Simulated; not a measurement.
LaAlO$_{3}$:
```yaml
crystal:
  lattice:
    - [3.73812, 0.00000, 0.00000]
    - [0.00000, 3.73812, 0.00000]
    - [0.00000, 0.00000, 3.73812]
  atoms:
    - { symbol: La, position: [0.50000, 0.50000, 0.50000] }
    - { symbol: Al, position: [0.00000, 0.00000, 0.00000] }
    - { symbol: O, position: [0.00000, 0.50000, 0.00000] }
    - { symbol: O, position: [0.50000, 0.00000, 0.00000] }
    - { symbol: O, position: [0.00000, 0.00000, 0.50000] }
```

This is the LDA-relaxed structure.

Q: All from the unnamed program at the LDA level (PAW), unless another level is named. Predict the Poisson's ratio.

A: 0.23.

Q: Give the highest zone-centre frequency (without LO–TO term).

A: 85.8 meV.

Space group Pm-3m (cubic perovskite). This is a known high-temperature phase of the composition, computed here at zero pressure and temperature. The cell was relaxed with LDA under the symmetry of its start. At this level the phase is dynamically unstable (imaginary phonons). Spin–orbit coupling is left out wherever it is not named.

Potentials: the earlier of the program's two PAW sets. The files were generated under PBE; for other functionals the program regenerates the frozen cores, and for LDA and PBEsol the local potential too.
